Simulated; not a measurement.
An input for a plane-wave PAW code:

```yaml
crystal:
  lattice:
    - [0.0, 3.3935428118, 3.3935428118]
    - [3.3935428118, 0.0, 3.3935428118]
    - [3.3935428118, 3.3935428118, 0.0]
  atoms:
    - { symbol: Cm, position: [0.0, 0.0, 0.0], spin: 6.2, spin_axis: [0.0, 0.0, 1.0] }
    - { symbol: Se, position: [0.25, 0.25, 0.25] }
    - { symbol: Se, position: [0.75, 0.75, 0.75] }
basis:
  ecutwfc: 420
  ecutrho_ratio: 4
kpoints:
  mp_grid: { grid: [8, 8, 8] }
hamiltonian:
  xc: pbe
scf:
  occupations: { method: gaussian, width: 0.05 }
output:
  forces: true
  stress: true
  eigenvalues: true
  populations: true
  hubbard: { sites: [{ species: Cm, l: f }] }
magnetization:
  noncollinear: true
  spin_orbit: true
```

Launched as:
```sh
dft run input.yaml --threads 4 --pin off --max-ram 6144MiB --backend cpu --events-out ev --progress --plain --runs-dir out
```

This is a trial structure; measured cells of the compound in the Crystallography Open Database are in space group P4/nmm.

The output:

```
band count auto-derived: 64, from the close of a first SCF at 60 (N_el = 50.0; filled up to band 50; 60 by the electrons, moments and atoms)
Pseudopotentials: kind: paw_fr
Pseudopotential: Cm, paw_fr, valence charge 18, recommended cutoff 420 eV (normal), Cm.paw#standard-fr
Pseudopotential: Se, paw_fr, valence charge 16, recommended cutoff 420 eV (normal), Se.paw#standard-fr
Crystal: 3 atoms, lattice volume = 78.161 Å³
Basis set: ecut = 420 eV, 1471 PW (Γ), exchange–correlation on 72×72×72 points (8 copies of the dense FFT grid, shifted against one another)
Bands: 60, of which v1, the nominal top of the filled ones, is band 50 counted from 1 (49 counted from 0)
Symmetry: 8 space group operations + 8 with time reversal
Magnetic group: BNS 139.537 (UNI 1197), of the structure as read, at distance tolerance 4.3e-5 Å
k-points: 59 of 512 (time reversal used)
Projection manifold: j_resolved (fully-relativistic pseudo-atomic orbitals)
Initial density: superposition of atomic densities (chi_scale 0.1, normalization cell, long waves kept (reshape's long-wave potential 0.00 eV rms))
Starting moments: Σ|m| = 6.2 μB on 1 of 3 sites
Initial wavefunctions: pseudopotential atomic-orbital guess
Functional: x = pbe(κ = 0.804, μ = 0.21951), c = pbe(β = 0.06672)
```

SCF trace (energy estimate counted from the last row; the run made several SCF loops, for ionic steps, more bands or searches for a lower state, numbered loop.iteration):
```
iteration  ΔE (eV)  density residual (eV)  M (μB)
      1.1  -12.919                 2.85e2  1.49e0
      1.2   -5.825                 4.81e1  5.31e0
      1.3    0.933                 1.10e1  5.34e0
      1.4   -0.660                 4.89e1  3.94e0
      1.5    0.640                 1.65e0  5.40e0
      1.6    1.076                 2.18e0  5.52e0
      1.7    0.775                4.55e-1  5.58e0
      1.8    0.538                1.92e-2  5.64e0
      1.9    0.332                9.48e-2  5.67e0
     1.10    0.175                7.38e-3  5.69e0
     1.11   -0.009                4.96e-2  5.75e0
     1.12  5.6e-04                1.46e-3  5.77e0
     1.13  1.1e-04                1.05e-4  5.77e0
        …        …                      …       …
     1.18    0.000                1.06e-7  5.77e0
     1.19    0.000                3.67e-9  5.77e0
      2.1    0.000                3.22e-9  5.77e0
      2.2    0.000                1.47e-9  5.77e0
```

```
SCF 2 converged in 2 iterations: F = -27249.013273 eV  dr2 = 1.47e-9
SCF converged after 21 iterations (19 of them on 60 bands)
Magnetization: |M| = 5.7705 μB,  M = (+0.0000, +0.0000, +5.7705) μB
Absolute magnetization: 6.8917 μB (∫|m|, with the PAW one-centre terms)
  site 0: m = (+0.0000, +0.0000, +6.1278) μB, |m| = 6.1278 μB  (R = 1.21 Å)
  site 1: m = (+0.0000, +0.0000, -0.2478) μB, |m| = 0.2478 μB  (R = 1.21 Å)
  site 2: m = (+0.0000,  0.0000, -0.2478) μB, |m| = 0.2478 μB  (R = 1.21 Å)
Free energy (F): -27249.013273 eV
E sigma→0 (E₀):  -27249.012481 eV
Entropy (-TS):   -0.001584 eV (-0.528 meV/atom)
Fermi energy:    10.511586 eV
--- Forces (eV/Å), atoms counted from 1 ---
  atom   1  Cm     0.00000000     0.00000000     0.00000000
  atom   2  Se     0.00000000     0.00000000     0.00000000
  atom   3  Se     0.00000000     0.00000000     0.00000000
--- Stress (GPa, compression-positive) ---
        2.558136       0.000000       0.000000
        0.000000       2.558136       0.000000
        0.000000       0.000000       2.355736
  P = ⅓ Tr σ = 2.4907 GPa (24.907 kbar)
--- Löwdin populations: 3 sites ---
  site symbol       q [e]
     0     Cm     17.7259
     1     Se     16.0974
     2     Se     16.0974
--- Occupation matrices: 1 shell (Löwdin-built; ε = 2.00e-2, provisional) ---
  Cm0 f_5F spinor Tr n = 7.2093  λ = 0.019 0.020 0.021 0.032 0.038 0.055 0.155 0.928 0.976 0.985 0.987 0.997 0.997 0.998
```

In short (PBE+SOC): pressure 2.5 GPa, gap on the mesh zero (metallic), site spin moments Cm 5.61; Se -0.17 μB.

It took roughly 6 core-minutes on a shared host.

Absolute energies hang on the potentials; compare differences alone.

Without a U the 5f levels of Cm lie too near the Fermi level, so their share of the states there, and what hangs on it, is overstated. Site moments are of spin, integrated over Gaussian weights of 0.5 Å, which gives about a tenth less on f atoms than spheres do. Only parallel moments were tried, so the real magnetic order may be another.

A lower state of the open shells can't be excluded.

On the Cm 5f shell the spin moment is 6.22 μB and the orbital moment 0.21 μB, parallel to it, 6.43 μB net (projected on atomic orbitals, along the moments' axis).
